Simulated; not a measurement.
MgAl3N3O in space group Pm (No. 6; Pearson symbol mP8), plane-wave PAW PBEsol, all energies at zero smearing, with the estimated change up to a 700 eV cutoff added, with one set of potentials and settings (totals compare only within such a set). Cell of 8 atoms (1 Mg, 3 Al, 1 O, 3 N): -5192.171 eV.

| element | reference phase | E (eV/atom) |
|---|---|---|
| Mg | P6_3/mmc, 2 atoms in the cell | -1912.0525 |
| Al | Fm-3m, 1 atoms in the cell | -524.5512 |
| O | C2/m, 4 atoms in the cell, spin-polarised | -558.3609 |
| N | Pa-3, 8 atoms in the cell | -378.4910 |

Formation energy per atom, worked out: (-5192.171 − 1×(-1912.0525) − 3×(-524.5512) − 1×(-558.3609) − 3×(-378.4910))/8 = -1.579 eV/atom (-152 kJ per mol of atoms), at 0 K, without zero-point energy or fitted corrections.

The start of the workflow was typed in or built on a structure type; neither database checked (COD, Materials Project) lists it. Its standing as an ambient phase is unchecked. The PBEsol relaxation kept the symmetry of its start; its stability against distortions is not shown here. The references are the lowest solids computed at this level, not always the standard phases (solids in place of the gases).

Potentials: the earlier of the program's two PAW sets. The files were generated under PBE; for other functionals the program regenerates the frozen cores, and for LDA and PBEsol the local potential too.
